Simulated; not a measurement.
## BaZnO$_{3}$ in the program, relaxation

The command:

```bash
dft run input.yaml --threads 2 --pin off --max-ram 2560MiB --backend cpu --events-out ev --progress --plain --runs-dir out
```

The input file (plane waves):

```yaml
crystal:
  lattice:
    - [5.823963, 0.0, 0.0]
    - [2.902293, 5.049279, 0.0]
    - [2.902293, 1.679357, 4.761826]
  atoms:
    - { symbol: Ba, position: [0.25, 0.25, 0.25] }
    - { symbol: Ba, position: [0.75, 0.75, 0.75] }
    - { symbol: O, position: [0.79914, 0.70086, 0.25] }
    - { symbol: O, position: [0.25, 0.79914, 0.70086] }
    - { symbol: O, position: [0.70086, 0.25, 0.79914] }
    - { symbol: O, position: [0.20086, 0.29914, 0.75] }
    - { symbol: O, position: [0.75, 0.20086, 0.29914] }
    - { symbol: O, position: [0.29914, 0.75, 0.20086] }
    - { symbol: Zn, position: [0.0, 0.0, 0.0] }
    - { symbol: Zn, position: [0.5, 0.5, 0.5] }
  symmetry: { tolerance: 0.0003 }
kpoints:
  mp_grid: { grid: [5, 5, 5], shift: [0, 0, 0] }
magnetization:
  spin_polarized: false
scf:
  occupations: { method: fermi_dirac }
  lower_state_search: "off"
hamiltonian:
  pseudopotentials: { kind: paw }
  xc: pbe
basis:
  ecutwfc: 420
  fft_grid_basis: typed
relax:
  max_steps: 40
output:
  forces: true
  stress: true
  eigenvalues: true
  bader: true
  populations: true
  elf: true
  write_potential: true
  volumetric_format: npy
  dos:
    e_range: [-12, 8]
    de: 0.05
    projected: { site_lists: { Ba: [Ba], O: [O], Zn: [Zn] } }
  write_density: true
checkpoint:
  read: saved_state
```

Origin of the cell: a known structure type with other elements, at an estimated volume, so it need not be a known compound.

The smearing width isn't typed, so it takes its default of 0.1 eV.

The saved state is a converged single point of the same cell.

Steps:

```csv
step,ΔF (meV/atom),max force component (eV/Å),SCF iterations,step was
1,0.0,0.420,6,accepted
2,-24.6,0.215,6,accepted
3,-36.8,0.015,7,accepted
4,-36.9,0.001,6,accepted
```

Before:

Space group R-3c (No. 167); the run's cell has a = 5.824 Å, b = 5.824 Å, c = 5.824 Å, α = 60.11°, β = 60.11°, γ = 60.11°. Shortest distances: O–Zn 2.08 Å, Ba–O 2.63 Å, O–O 2.93 Å, Ba–Zn 3.56 Å.

After:

Space group R-3m (No. 166); the run's cell has a = 5.824 Å, b = 5.824 Å, c = 5.824 Å, α = 60.11°, β = 60.11°, γ = 60.11°. Shortest distances: O–Zn 2.06 Å, Ba–O 2.91 Å, O–O 2.91 Å, Ba–Zn 3.56 Å.

```
CELL_PARAMETERS angstrom
5.82396 0.00000 0.00000
2.90229 5.04928 0.00000
2.90229 1.67936 4.76183
ATOMIC_POSITIONS crystal
Ba 0.25000 0.25000 0.25000
Ba 0.75000 0.75000 0.75000
O 0.75015 0.74985 0.25000
O 0.25000 0.75015 0.74985
O 0.74985 0.25000 0.75015
O 0.24985 0.25015 0.75000
O 0.75000 0.24985 0.25015
O 0.25015 0.75000 0.24985
Zn 0.00000 0.00000 0.00000
Zn 0.50000 0.50000 0.50000
```

* Free energy lowered by: 36.9 meV/atom
* Final pressure: -3.68 GPa
* Relaxation steps listed: 4
* Gap on the mesh: none (metal)

Caveats: no spin, though holes on the anions or broken bonds may carry moments; the SCF threshold is looser than advised for a stress; the relaxation held the start's symmetry, so the end may be a saddle point.

The run took 79 s on 2 threads of Arm Neoverse N1, on a shared host, peak memory 0.51 GiB, from a saved density.
